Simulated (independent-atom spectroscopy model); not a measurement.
# Sm₂Zr₂O₇: ion backscattering

Material: Sm₂Zr₂O₇, density 6.595 g/cm³ (from a DFT-relaxed cell). Simulated ion backscattering from a thin film (Rutherford cross sections with L'Ecuyer screening, mean atomic weights, no energy loss or resonances); ideal resolution, and atoms about as light as the ion give no peak.

Input settings:

```yaml
task: "rbs"
elements: ["Sm", "Zr", "O"]
counts: [2, 2, 7]
density: 6.595   # g/cm^3
ion: "He"
ion_energy: 2.3   # MeV
scattering_angle: 170   # deg
```

Conditions: 2.3 MeV ⁴He ions, scattering angle 170°.

```csv
energy (keV),assignment,relative intensity,kinematic factor,cross section (b/sr)
834,O,5.2,0.3625,0.0560
1932,Zr,41.7,0.8401,1.58
2069,Sm,100.0,0.8997,3.78
```

Q: How do the shares of the listed intensity compare with the atomic fractions?

A: Sm: 68.1 % of the intensity, 18.2 % of the atoms; Zr: 28.4 % of the intensity, 18.2 % of the atoms; O: 3.5 % of the intensity, 63.6 % of the atoms. The Rutherford cross section grows roughly as Z².
